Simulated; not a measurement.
A starting guess for SiCO4:

```xyz
6
Lattice="-2.1000 2.1000 3.1000 2.1000 -2.1000 3.1000 2.1000 2.1000 -3.1000" Properties=species:S:1:pos:R:3 pbc="T T T"
Si     0.0000     0.0000     0.0000
C      0.0000     2.1000     1.5500
O      0.8400     1.0500     0.7750
O      1.2600     1.0500     3.8750
O     -1.0500     1.2600     2.3250
O      3.1500     0.8400    -0.7750
```

Question: What pressure and largest force component does the unnamed program at the PBEsol level (PAW) find here?

Answer: 5.5 GPa and 5.87 eV/Å.

Question: Cell and atoms are relaxed under the start's symmetry. What changes?

Answer: The volume grows by 14.8 % and the energy changes by -494 meV/atom; space group I-4. Structure at the end of this first relaxation, on an 8×8×8 k-mesh:
```xyz
6
Lattice="-2.1888 2.1888 3.2746 2.1888 -2.1888 3.2746 2.1888 2.1888 -3.2746" Properties=species:S:1:pos:R:3 pbc="T T T"
Si     0.0000     0.0000     0.0000
C      0.0000     2.1888     1.6373
O      0.6363     1.2344     0.8620
O      1.5525     0.9544     4.1366
O     -0.9544     1.5525     2.4126
O      3.1432     0.6363    -0.8620
```

The start of the workflow was typed in or built on a structure type; neither database checked (COD, Materials Project) lists it. Its standing as an ambient phase is unchecked. Symmetry was held in the PBEsol relaxation; of distortions, only those at the zone centre were tested.

Potentials: the earlier of the program's two PAW sets. The files were generated under PBE; for other functionals the program regenerates the frozen cores, and for LDA and PBEsol the local potential too.
